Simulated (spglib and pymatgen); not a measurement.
Space group P4/nmm, origin choice 1 (No. 129); a = 4.5399 Å, b = 4.5399 Å, c = 7.4954 Å, α = 90.00°, β = 90.00°, γ = 90.00°

```csv
atom,site,symmetry,x,y,z
Ba,2c,4mm,0.5000,0.0000,0.1916
Br,2c,4mm,0.0000,0.5000,0.3504
F,2a,-4m2,0.0000,0.0000,0.0000
```

All F atoms are moved by 0.15 Å along [110], the rest is kept.

**Question.** Give the symmetry of the changed crystal and its independent sites.

**Answer.** Orthorhombic, point group mm2 (order 4, from 16), Pearson symbol oS12. (No energy is implied.) Sites in one of the equivalent settings:

Space group Aem2 (No. 39); a = 7.495 Å, b = 6.420 Å, c = 6.420 Å, α = 90.00°, β = 90.00°, γ = 90.00°

```
atom  site  symmetry       x       y       z
----  ----  --------  ------  ------  ------
Ba      4c       .m.  0.1916  0.2500  0.2500
Br      4c       .m.  0.6496  0.2500  0.2500
F       4a       ..2  0.0000  0.0000  0.0234
```

The structure is the DFT-relaxed one (GGA, GGA+U or r2SCAN) of Materials Project entry mp-23070. Analysis: spglib and pymatgen, 0.01 Å.
